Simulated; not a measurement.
Relaxed candidate structures of SnO2:

A. P4₂/mnm (No. 136), tP6, rutile type; a = b = 4.760 Å, c = 3.201 Å, α = β = γ = 90.00°; Sn 2a (0.000, 0.000, 0.000); O 4g (0.194, 0.194, 0.500)

B. Pa-3 (No. 205), cP12; a = b = c = 5.101 Å, α = β = γ = 90.00°; Sn 4a (0.000, 0.000, 0.000); O 8c (0.340, 0.340, 0.340)

C. P-31m (No. 162), hP9, AFLOW prototype AB2_hP9_162_ad_k (as in V2N); a = b = 5.2664 Å, c = 4.4437 Å, α = β = 90.00°, γ = 120.00°; O 6k (0.335, 0.335, 0.255); Sn 1a (0.000, 0.000, 0.000); Sn 2d (0.333, 0.667, 0.500)

Q: Put the candidates in order of energy per atom, lowest first, for r2SCAN (plane waves to 500 eV, PAW, scalar-relativistic).

A: A (reference, the lowest among the structures calculated here), B (+99 meV/atom), C (+112 meV/atom)

Q: Give each candidate's band gap.

A: No candidate is metallic. A: 1.77 eV (no spin-orbit coupling); B: 1.61 eV (no spin-orbit coupling); C: 1.51 eV (no spin-orbit coupling).

 7 generated cells of layers, chains or molecules, poorly bound without dispersion, are left out. Each run could gain symmetry but not lose that of its start, so entries can be saddle points. From databases, or of a type measured for this composition: A (rutile type) and B (pyrite type, a known high-pressure phase of SnO2); C is a generated cell, placed on a structure type, that was not matched to a known phase here. Energies are at zero temperature and pressure, without zero-point motion. Each cell has its own k-point mesh; energy differences are given only to the digits this allows. No spin polarisation in the result. Gaps of cells over 8 atoms come from the SCF mesh and high-symmetry points alone.
